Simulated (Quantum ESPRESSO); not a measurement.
**BaHCl (P4/nmm) under strain**

```yaml
crystal:
  lattice:
    - [4.42150, 0.00000, 0.00000]
    - [0.00000, 4.42150, 0.00000]
    - [0.00000, 0.00000, 7.26852]
  atoms:
    - { symbol: Ba, position: [0.00000, 0.50000, 0.79317] }
    - { symbol: Ba, position: [0.50000, 0.00000, 0.20683] }
    - { symbol: H, position: [0.50000, 0.50000, 0.00000] }
    - { symbol: H, position: [0.00000, 0.00000, 0.00000] }
    - { symbol: Cl, position: [0.50000, 0.00000, 0.65384] }
    - { symbol: Cl, position: [0.00000, 0.50000, 0.34616] }
```
The cell was made here from a computed Materials Project entry: atoms relaxed in the unchanged cell (PBE without dispersion, pw.x of a modified build of Quantum ESPRESSO, symmetry kept). The parent is BaHCl in P4/nmm; whether this form has been observed was not checked. Stability against distortions was not tested.

The last row's change in full: strained by +2 % along the unique axis and by -1 % across it, atoms relaxed (PBE, pw.x of Quantum ESPRESSO); the other rows go along the same path.

Method: field gradients by the PAW reconstruction of the field gradient on a scalar-relativistic PBE ground state (Quantum ESPRESSO, JTH datasets), 30 Ha, k-mesh 5×5×3 through Γ. Values are those of the named site's first atom. Cores are frozen. Against all-electron runs on small test molecules, this scheme's |Vzz| missed by −3 to +1 % on H, −3 to −9 % on Cl. Ba had no test against all-electron runs. Spin–orbit coupling is left out, a limit on Ba.

Unchanged cell: Vzz Ba (a.u.) = 0.040, Vzz Cl (a.u.) = -0.084.

Problem. How do these values move along the path (axial strain (%): -2, +2)?

Solution. 
```
axial strain (%)  Vzz Ba (a.u.)  Vzz Cl (a.u.)
----------------  -------------  -------------
-2                        0.033         -0.078
0                         0.040         -0.084
+2                        0.065         -0.086
```
